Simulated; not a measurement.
## NbAs: one structure

This cell was written in a non-standard basis with a shifted origin.

```
NbAs
1.0
   -0.84080     5.31833     1.16278
   -2.25444    -2.06845    -0.86809
    1.19991    -2.15182     2.01108
As Nb
1 1
Direct
  0.59363   0.69825   0.28713
  0.09363   0.69825   0.28713
```

Q: What is the symmetry of this crystal? Give space group, standard cell and sites.

A: Cubic, point group m-3m, Pearson symbol cP2, CsCl type structure; the primitive cell holds 2 atoms. Sites, in one of the equivalent choices of origin:

Space group Pm-3m (No. 221); a = b = c = 3.1803 Å, α = β = γ = 90.00°

| atom | site | symmetry | x | y | z |
|---|---|---|---|---|---|
| Nb | 1a | m-3m | 0.0000 | 0.0000 | 0.0000 |
| As | 1b | m-3m | 0.5000 | 0.5000 | 0.5000 |

Cell and atoms are relaxed ones (PBEsol, not spin-polarised, no dispersion term). These elements were put into this structure type; it need not be a real phase. (spglib and pymatgen; tolerance 0.01 Å.)
